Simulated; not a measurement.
Hf2Si:
```yaml
crystal:
  lattice:
    - [-3.29146, 3.29146, 2.59693]
    - [3.29146, -3.29146, 2.59693]
    - [3.29146, 3.29146, -2.59693]
  atoms:
    - { symbol: Hf, position: [0.34310, 0.15690, 0.50000] }
    - { symbol: Hf, position: [0.65690, 0.84310, 0.50000] }
    - { symbol: Hf, position: [0.15690, 0.65690, 0.81379] }
    - { symbol: Hf, position: [0.84310, 0.34310, 0.18621] }
    - { symbol: Si, position: [0.25000, 0.25000, 0.00000] }
    - { symbol: Si, position: [0.75000, 0.75000, 0.00000] }
```

Relaxed with PBE. Special points in fractions of this cell's reciprocal vectors: Γ (0.000, 0.000, 0.000); X (0.000, 0.000, 0.500); M (-0.500, 0.500, 0.500); Z (0.406, 0.406, -0.406); Z0 (-0.406, 0.594, 0.406); P (0.250, 0.250, 0.250); N (0.000, 0.500, 0.000).

List the band energies nearest the Fermi level at these points for plane-wave PAW PBE.

In eV from the Fermi level; about four levels below and three above (degenerate sets whole), none deeper than 8.9 eV; points with the same levels are listed once.

```json
[
 {"k": "Γ", "below": "-1.26 -1.26 -1.00 -0.90", "above": "2.02 2.03 2.05"},
 {"k": "X", "below": "-1.42 -1.08 -0.68 -0.47", "above": "1.30 1.33 1.65"},
 {"k": "M", "below": "-2.00 -2.00 -0.87 -0.44", "above": "0.04 0.32 0.38 0.38"},
 {"k": "Z", "below": "-1.99 -1.99 -1.01 -0.28 -0.03", "above": "0.54 0.54 0.76"},
 {"k": "P", "below": "-0.79 -0.79 -0.63 -0.63", "above": "0.25 0.25 2.13 2.13"},
 {"k": "N", "below": "-0.73 -0.73 -0.50 -0.50", "above": "0.18 0.18 1.97 1.97"}
]
```

Space group I4/mcm. The workflow started from a Materials Project entry (that database holds measured and hypothetical structures alike); the Crystallography Open Database copy checked does not list it. Whether it is the stable phase at ambient conditions was not checked. The PBE relaxation kept the symmetry of its start; whether a distortion lowers the energy is not shown. The run is not spin-polarised. Scalar-relativistic: spin–orbit coupling is off unless named, which matters more the heavier the elements.

Potentials: the later of the program's two PAW sets.
